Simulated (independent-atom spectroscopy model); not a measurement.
**Angle-resolved photoemission from 1.3 nm HfO₂ on InP**

Calculated: angle-resolved photoelectron peak ratio of a uniform film on a substrate, with effective attenuation lengths from TPP-2M inelastic mean free paths (nominal band gaps) corrected for elastic scattering by the single-scattering albedo, Dirac-Hartree-Slater cross sections, magic-angle geometry in the dipole approximation. Angles are from the surface normal. Film HfO₂ (9.17 g/cm³) on InP (4.81 g/cm³), photon energy 1253.6 eV, peaks Hf 4d5/2 (film) and In 3d5/2 (substrate).

Attenuation lengths: 1.44 nm for the film peak in the film, 1.19 nm for the substrate peak in the film and 1.61 nm in the substrate.

The ratio is R = R∞·[1 − exp(−d/(L_f cos θ))]/exp(−d/(L_s cos θ)), with L_f and L_s the first two lengths and R∞ = 0.6801 the ratio of the bulk signals, which holds the third.

```csv
emission angle (°),film/substrate ratio
0,1.20
10,1.24
20,1.34
30,1.55
40,1.96
45,2.30
50,2.81
55,3.62
```
